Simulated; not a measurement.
Si with Sb replacing Si: gradients before and after relaxing the atoms

Start: a supercell of Si (diamond type, Fd-3m) built from an entry of the Crystallography Open Database (COD) (the entry's cell lengths or inner coordinates differ somewhat from later room-temperature determinations), with all atoms left at the host's positions.

Space group F-43m (No. 216); a = 16.2814 Å.

| site | Wyckoff | site symmetry | x | y | z |
| --- | --- | --- | --- | --- | --- |
| Sb | 4d | -43m | 0.2500 | 0.7500 | 0.2500 |
| Si2 | 48h | ..m | 0.4167 | 0.7500 | 0.4167 |
| Si5 | 16e | .3m | 0.5833 | 0.5833 | 0.4167 |
| Si9 | 16e | .3m | 0.9167 | 0.4167 | 0.5833 |
| Si15 | 24g | 2.mm | 0.7500 | 0.4167 | 0.7500 |
| Si28 | 16e | .3m | 0.1667 | 0.8333 | 0.1667 |
| Si30 | 24f | 2.mm | 0.5000 | 0.8333 | 0.5000 |
| Si32 | 48h | ..m | 0.5000 | 0.6667 | 0.3333 |
| Si41 | 4b | -43m | 0.5000 | 0.5000 | 0.5000 |
| Si45 | 16e | .3m | 0.8333 | 0.3333 | 0.6667 |

One atom of each set is listed; the run and its k-mesh use a cell of 54 atoms with edges of 11.51, 11.51, 11.51 Å.

Method: Kohn–Sham DFT, PBE, plane waves and PAW, scalar-relativistic, 420 eV cutoff, Γ-centred 2×2×2 k-points, Fermi–Dirac smearing 0.01 eV, cell charge +1.

The largest force at the start is 3.1 eV/Å. Relaxing the ions at fixed cell moves them by 0.193 Å at most (atom 28, Si) and 0.056 Å rms.

| site | moved (Å) | first shell before | first shell after | V_zz before (10²¹ V/m²) | η before |
| --- | --- | --- | --- | --- | --- |
| Sb | 0.000 | 4 Si at 2.35 Å | 4 Si at 2.54 Å | 0.00 | – |
| Si2 | 0.040 | 4 Si at 2.35 Å | 4 Si at 2.33–2.35 Å | 0.76 | 0.16 |
| Si5 | 0.003 | 4 Si at 2.35 Å | 4 Si at 2.35 Å | -0.18 | 0.00 |
| Si9 | 0.006 | 4 Si at 2.35 Å | 4 Si at 2.34–2.35 Å | -0.15 | 0.00 |
| Si15 | 0.007 | 4 Si at 2.35 Å | 4 Si at 2.34–2.35 Å | -0.098 | 0.89 |
| Si28 | 0.193 | 1 Sb at 2.35 Å, 3 Si at 2.35 Å | 3 Si at 2.33 Å, 1 Sb at 2.54 Å | 2.28 | 0.00 |
| Si30 | 0.008 | 4 Si at 2.35 Å | 4 Si at 2.34–2.35 Å | 0.39 | 0.88 |
| Si32 | 0.012 | 4 Si at 2.35 Å | 4 Si at 2.34–2.35 Å | -0.22 | 0.54 |
| Si45 | 0.001 | 4 Si at 2.35 Å | 4 Si at 2.34–2.35 Å | 0.030 | 0.00 |

**Question.** How do the gradients change?

**Answer.** 

| site | V_zz after | η after | change of V_zz |
| --- | --- | --- | --- |
| Sb | 0.00 | – | 0.00 |
| Si2 | 0.57 | 0.39 | -0.19 |
| Si5 | -0.14 | 0.00 | +0.04 |
| Si9 | -0.17 | 0.00 | -0.02 |
| Si15 | -0.13 | 0.59 | -0.03 |
| Si28 | 4.38 | 0.00 | +2.10 |
| Si30 | 0.021 | 0.32 | -0.36 |
| Si32 | -0.30 | 0.34 | -0.08 |
| Si45 | 0.014 | 0.00 | -0.02 |

The largest change of V_zz is on Si28, from 2.28 to 4.38. In per cent, |V_zz| changes by -25 to +92 on Si (all sites that start above 0.5). Where |V_zz| stays above 0.1 and the axes keep their order, η moves most on Si32, from 0.54 to 0.34. On Si2 V_xx and V_yy change places (or their axes turn by over 50°), so the two values of η hide a larger change. Other sites without a gradient aren't listed.

The defect repeats with the cell of 54 atoms, so it feels its images: sites between two images don't show the values beside a lone defect, and zeros or small values of η there can come from the images' arrangement. A uniform background compensates the cell's charge. Without spin–orbit coupling (the program notes it for Sb) the gradients can shift by some per cent, and by up to a factor of two, as the program warns.
Before: With a gap of 0.7 eV on this mesh, small gradients can still move by 0.1 × 10²¹ V/m² or more as the k-mesh gets denser. The neighbours have not yet relaxed around the defect (largest force 3.1 eV/Å), so the values at and beside it are those of a strained start, not of the defect in a real crystal.
After: The relaxation keeps the site symmetry -43m of the start, so the impurity can't leave its site; a start off the site could end lower. With a gap of 0.6 eV on this mesh, small gradients can still move by 0.1 × 10²¹ V/m² or more as the k-mesh gets denser.

Time and hardware: of two timed runs behind this (inputs of 54 atoms), the shorter took 73 s of wall time and the longer 2.9 min, on one thread of Arm Neoverse V1. Launch command: `dft run input.yaml --threads 1 --pin off --max-ram 3072MiB --backend cpu --events-out ev --progress --plain --runs-dir out`. The machines were shared, and the program was a development build.
